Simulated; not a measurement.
FeGe:
```yaml
crystal:
  lattice:
    - [4.98808, 0.00000, 0.00000]
    - [-2.49404, 4.31980, 0.00000]
    - [0.00000, 0.00000, 4.11731]
  atoms:
    - { symbol: Fe, position: [0.50000, 0.00000, 0.00000] }
    - { symbol: Fe, position: [0.50000, 0.50000, 0.00000] }
    - { symbol: Fe, position: [0.00000, 0.50000, 0.00000] }
    - { symbol: Ge, position: [0.00000, 0.00000, 0.00000] }
    - { symbol: Ge, position: [0.33333, 0.66667, 0.50000] }
    - { symbol: Ge, position: [0.66667, 0.33333, 0.50000] }
```

Relaxed with r²SCAN. The run started spin-polarised and ended ferromagnetic. Special points in fractions of this cell's reciprocal vectors: Γ (0.000, 0.000, 0.000); M (0.500, 0.000, 0.000); K (0.333, 0.333, 0.000); A (0.000, 0.000, 0.500); L (0.500, 0.000, 0.500); H (0.333, 0.333, 0.500).

Question: List the band energies nearest the Fermi level at these points for r²SCAN in a plane-wave PAW code.

Answer: In eV from the Fermi level; about four levels below and three above (degenerate sets whole), none deeper than 8.9 eV; points with the same levels are listed once.

| k | below | above |
|---|---|---|
| Γ ↑ | -2.43 -2.43 -1.04 -0.88 | 0.47 0.47 2.77 |
| M ↑ | -2.44 -2.38 -0.46 -0.15 | 0.64 0.91 1.29 |
| K ↑ | -2.79 -2.79 -2.71 -2.15 -0.02 | 0.35 0.35 0.85 0.85 |
| A ↑ | -2.05 -2.05 -0.88 -0.87 -0.36 | 0.20 2.70 2.70 |
| L ↑ | -2.35 -2.08 -1.86 -0.55 | 0.27 3.13 4.32 |
| H ↑ | -2.50 -2.50 -2.16 -2.07 | 1.02 2.47 2.47 |
| Γ ↓ | -2.21 -2.21 -0.96 -0.96 | 1.12 1.14 1.14 |
| M ↓ | -2.01 -1.76 -1.48 -0.29 | 0.25 0.30 0.89 |
| K ↓ | -2.11 -2.04 -0.54 -0.54 | 0.04 0.04 1.18 |
| A ↓ | -2.05 -0.38 -0.38 -0.33 | 1.07 1.19 1.19 |
| L ↓ | -0.84 -0.40 -0.40 -0.35 | 0.18 0.56 0.92 |
| H ↓ | -0.40 -0.22 -0.22 -0.02 | 0.64 0.74 0.74 |

Space group P6/mmm. The first step of the workflow began from a Materials Project structure, measured or hypothetical; the Crystallography Open Database copy checked does not list it. COD files the formula under space group No. 198, so this cell is another polymorph or a model. Whether it is the stable phase at ambient conditions was not checked. The cell was relaxed with r²SCAN under the symmetry of its start; its stability against distortions is not shown here. The final state is ferromagnetic, the only order run, not a proven ground state. Other orbital occupations within this spin state were not tried. Point labels follow the cell and symmetry of the run. Spin–orbit coupling is left out wherever it is not named.

Potentials: the later of the program's two PAW sets.
